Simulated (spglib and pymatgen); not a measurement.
Space group P6₃/mmc (No. 194); a = 2.871 Å, b = 2.871 Å, c = 5.707 Å, α = 90.00°, β = 90.00°, γ = 120.00°

| atom | site | symmetry | x | y | z |
|---|---|---|---|---|---|
| Mo | 2a | -3m. | 0.0000 | 0.0000 | 0.0000 |
| N | 2d | -6m2 | 0.6667 | 0.3333 | 0.2500 |

Q: What layers does a cut along (110) meet, and what is the surface unit cell?

A: Surface mesh 4.972 Å × 5.707 Å, angle 90.0°, area 28.37 Å². The stacking repeats (up to a lateral shift) every 1.435 Å. Layers (atoms within 0.1 Å grouped), per mesh:

```
layer  height (Å)   atoms  gap to next (Å)
-----  ----------  ------  ---------------
1            0.00  Mo2 N2             1.44
```

The structure is the DFT-relaxed one (GGA, GGA+U or r2SCAN) of Materials Project entry mp-1065394. Analysis: spglib and pymatgen, 0.01 Å.
